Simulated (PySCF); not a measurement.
Data sheet of the cation Cl3Si+ (charge +1, singlet; SMILES Cl[Si+](Cl)Cl)

**Molecular properties.** Highest occupied level: -16.79 eV (M06-2X/def2-TZVPD, PySCF) [1]. Highest occupied level: -14.03 eV (PBE/def2-TZVPD, PySCF) [2]. Highest occupied level: -14.02 eV (PBE/def2-TZVPD, PySCF) [1]. Mean static polarisability: 57.0 bohr³ (M06-2X/def2-TZVPD, PySCF) [1]. Mean static polarisability: 59.3 bohr³ (PBE/def2-TZVPD, PySCF) [2]. Mean static polarisability: 59.8 bohr³ (PBE/def2-TZVPD, PySCF) [1]. Orbital gap: 9.23 eV (M06-2X/def2-TZVPD, PySCF) [1]. Orbital gap: 4.85 eV (PBE/def2-TZVPD, PySCF) [2]. Orbital gap: 4.80 eV (PBE/def2-TZVPD, PySCF) [1].

[1] gas phase, geometry B3LYP-D3(BJ)/def2-SVP. [2] gas phase, geometry PBE0-D3(BJ)/def2-SVP.

Read each number with its level of theory.
